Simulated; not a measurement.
BAs (wurtzite, space group No. 186) at seven volumes, DFT-LDA with PAW potentials, shape and atoms relaxed at each. One row is withheld.

```csv
V (Å³/atom),P (GPa),gap on the k-mesh (eV)
12.035,16.82,0.89
12.432,10.34,0.99
12.829,?,?
13.225,0.00,1.05
13.622,-4.11,1.08
14.019,-7.63,1.11
14.416,-10.64,1.13
```

**Question.** Fit the shown pressures and predict the withheld one.

**Answer.** Third-order Birch–Murnaghan: P = (3/2)B₀(x^(7/2) − x^(5/2))[1 + (3/4)(B′ − 4)(x − 1)] with x = (V₀/V)^(2/3). Least squares on the six rows gives V₀ = 13.225 Å³/atom, B₀ = 147.2 GPa, B′ = 4.08. At V = 12.829, x = 1.0205 and P = 4.76 GPa. The run itself gave 4.78 GPa.

**Question.** Do the same for the gap.

**Answer.** A parabola in y = ln(V/V₀) gives E_g = 1.06 + (1.2)y + (-5)y² eV; at y = -0.0304 that is 1.02 eV. The run gave 1.02 eV.

Space group P6_3mc (wurtzite). The workflow started from a Materials Project entry (that database holds measured and hypothetical structures alike); the Crystallography Open Database copy checked does not list it. It is not the phase usual at ambient conditions (space group No. 216). Symmetry was held in the LDA relaxation; its stability against distortions is not shown here. Scalar-relativistic: spin–orbit coupling is off unless named, which matters more the heavier the elements.

Potentials: the earlier of the program's two PAW sets. The files were generated under PBE; for other functionals the program regenerates the frozen cores, and for LDA and PBEsol the local potential too.
